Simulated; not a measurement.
# TaS2 (CdI2 type), scan of one atom of the cell

TaS₂ (CdI2 type)

```
TaS2
1.0
    3.36644     0.00000     0.00000
   -1.68322     2.91543     0.00000
    0.00000     0.00000     5.95434
Ta S
1 2
Direct
  0.00000   0.00000   0.00000
  0.33333   0.66667   0.25511
  0.66667   0.33333   0.74489
```

In each cell atom 3 (S, nearest neighbour Ta at 2.467 Å; its periodic images, 3.4 Å or more away, move with it) moves by s·(0.707, 0.707, 0.000) (along Cartesian [110]), the rest being held.

Method: r2SCAN+rVV10 (plane waves to 500 eV, PAW, scalar-relativistic). k mesh 13×13×7 (Γ-centred), Fermi-Dirac smearing 0.05 eV. E stands for the smeared free energy. Compression counts positive. Left out: 2 of 11 points, with atoms too close for the PAW data. With partly filled bands, energies and forces of such displacements shift with the k mesh and the smearing. F∥ is the force on the atom along that direction. F⊥ is the part of the force across the line. Spin-orbit coupling is left out, though Ta is heavy. TaS2 is run without spin polarisation. TaS2 was relaxed with its symmetry unable to fall. The zero of ΔE is the undisplaced structure.

```json
[
 {"s (Å)": "-0.444", "ΔE (meV/cell)": "770", "|F⊥| (eV/Å)": "2.567", "F∥ (eV/Å)": "3.791", "P (GPa)": "6.6"},
 {"s (Å)": "-0.296", "ΔE (meV/cell)": "321", "|F⊥| (eV/Å)": "1.043", "F∥ (eV/Å)": "2.312", "P (GPa)": "2.8"},
 {"s (Å)": "-0.148", "ΔE (meV/cell)": "75", "|F⊥| (eV/Å)": "0.245", "F∥ (eV/Å)": "1.047", "P (GPa)": "0.6"},
 {"s (Å)": "0.000", "ΔE (meV/cell)": "0", "|F⊥| (eV/Å)": "0.005", "F∥ (eV/Å)": "0.000", "P (GPa)": "0.0"},
 {"s (Å)": "0.148", "ΔE (meV/cell)": "67", "|F⊥| (eV/Å)": "0.202", "F∥ (eV/Å)": "-0.872", "P (GPa)": "0.5"},
 {"s (Å)": "0.296", "ΔE (meV/cell)": "251", "|F⊥| (eV/Å)": "0.731", "F∥ (eV/Å)": "-1.600", "P (GPa)": "2.1"},
 {"s (Å)": "0.444", "ΔE (meV/cell)": "533", "|F⊥| (eV/Å)": "1.534", "F∥ (eV/Å)": "-2.181", "P (GPa)": "4.2"},
 {"s (Å)": "0.592", "ΔE (meV/cell)": "884", "|F⊥| (eV/Å)": "2.555", "F∥ (eV/Å)": "-2.504", "P (GPa)": "6.8"},
 {"s (Å)": "0.740", "ΔE (meV/cell)": "1251", "|F⊥| (eV/Å)": "3.683", "F∥ (eV/Å)": "-2.397", "P (GPa)": "9.5"}
]
```

Read from the data:

```
Property                                                                                                                                              Result
--------------------------------------------------------  --------------------------------------------------------------------------------------------------
Energy at s = 0.740 Å                                                                                                                          1251 meV/cell
Force along the line at s = -0.444 Å                                                                                                               3.79 eV/Å
Symmetry of the curve                                                                                    not even: the negative side lies higher at ±0.444 Å
Shape of the curve                                                                            a single well with its minimum at or next to zero displacement
Force constant k = d²E/ds² at s = 0 (finite differences)                                                                                          6.44 eV/Å²
Harmonic estimate at the end of the scan                  ½ks² = 1763 meV/cell against the computed 1251 meV/cell, so the well is softer than harmonic there
```

(A displaced cell: forces are minus the slopes of the energy, force constants its curvatures, and phonons follow from these.)
